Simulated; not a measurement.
**AlB2-type AcFe₂**

Method: PBE, scalar-relativistic; collinear spin; PAW, 600 eV, 10×10×8 k-mesh, Gaussian smearing of 0.05 eV; PAW files: the program's generated set soft_2.

```
CELL_PARAMETERS angstrom
4.03338 0.00000 0.00000
-2.01669 3.49301 0.00000
0.00000 0.00000 4.45802
ATOMIC_POSITIONS crystal
Ac 0.00000 0.00000 0.00000
Fe 0.33333 0.66667 0.50000
Fe 0.66667 0.33333 0.50000
```

This is a trial structure made by placing the elements on a prototype's sites, so it needn't be the stable form.

Magnetic state: ferromagnetic, site spin moments Ac -0.14; Fe 1.69 μB.

Path: Γ–M–K–Γ–A–L–H–A | L–M | H–K, with Γ = (0.000, 0.000, 0.000), M = (0.500, 0.000, 0.000), K = (0.333, 0.333, 0.000), A = (0.000, 0.000, 0.500), L = (0.500, 0.000, 0.500), H = (0.333, 0.333, 0.500) in reciprocal vectors of the calculation's cell.

Task: Is it a metal or an insulator, and if it has a gap, where are the band edges on this path?

Result: A metal: bands cross the Fermi level.

Bands as a text map, energy in eV from the Fermi level (dashes), each leg drawn with the same width, + spin up, o spin down, # both:
```
  2.86 |    # ooo   o# o  o   o# #   # +o #  #       o#+#    + o#oo      o 
  2.57 |## # + ooooo  +  ### #+ #     o+      #     o#        +oooo     o +
  2.29 |oo###o###oooo#ooo##o#o #      + +#     #oooo#  #       #o##ooooo##o
  2.00 |###  o   + o+  + o ####        ## ooooo##+++  #   oooo#o+  +# o+   
  1.71 |+++#o    ++#oooo+ o+++          ++o   +  #o#oo+      oo+   oo##oooo
  1.43 |    +####oo#o   o#+   +o        ooooo#oooo# o     ooo##oo####+     
  1.14 |   oo#       ooo+ o    + ooooooo ++## oo # #+#oooo###         o ooo
  0.86 |oooo  +++++++  +o ooooooo ooooo o #    o#ooo#  ooo  o+  +++ooo#o   
  0.57 |    o       +++  o      #o     oooo#######+#o#o   ###+++   ++++#+++
  0.29 |oo o o       ++  ooo ooo o      ooooo##oo     o   o#ooo        +o++
  0.00 |--ooo--++++++--+----o----+o----o##++#----oooo-+o--++##+#+++oo---+o-
 -0.29 | o   ##oooo #####oooo      o oo#o +o#######o oooo oo#oooooo#####++#
 -0.57 |oooo+#######oo#o##o  oooo#######+##++####++#######+++######++#o o##
 -0.86 |+###oooooooo +  o ###+#####++  o##ooo       +#+  +ooo#   oo    ooo 
 -1.14 |+ ####o##o o#oo###o# +   oo#oo##oo#####      ###oo#########   oo oo
 -1.43 | ++####oo##+++  ++#++       +++ ##    +###o###o+++   + ##ooo##+++  
 -1.71 |++    o++ oo#####oo ++++++++++++++############++++####+++++##+   ##
 -2.00 | + oo +###++#  ##o  +  +++++    oooooo+#o  o+ o+  oo  oo+##  o#+#  
 -2.29 |++#++#oo##oo +++ ++#++++#oo +++#+++++++  o  +++#++++##  ooo   oo ++
 -2.57 |oo ++++++++####+++++oooo ++#++#+++++++ ++ o+ +++++++++##+++ooo++###
 -2.86 |  + + ++###    o++ +    +++ oo   ++++++++#++++  oo++++####+++++    
 -3.14 |++   +##+       o   ++++    oooo       o#+ o   ooo   o++++# +++    
 -3.43 |      +  +++++++           o+   ooooooo++  +ooo  +ooo+         ++++
 -3.71 |     o          +          + ++++++++++     +++++ +++              
 -4.00 |     +           #        o                                        
 -4.29 |    o                     +                                        
 -4.57 |    +             o      o                                         
 -4.86 |   o              +      +                                         
        Γ      M      K      Γ      A      L      H      AL       MH      K
```

These numbers lack spin–orbit coupling. The run wasn't fully tested for a lower electronic state. Site moments are of spin, integrated over atomic spheres. The moments were started parallel, and the real magnetic order may be another.

Run time: the run behind this (3 atoms in its input, 3 SCF iterations) took 80 s (wall time) on 2 threads (processor not recorded). The program was a development build.
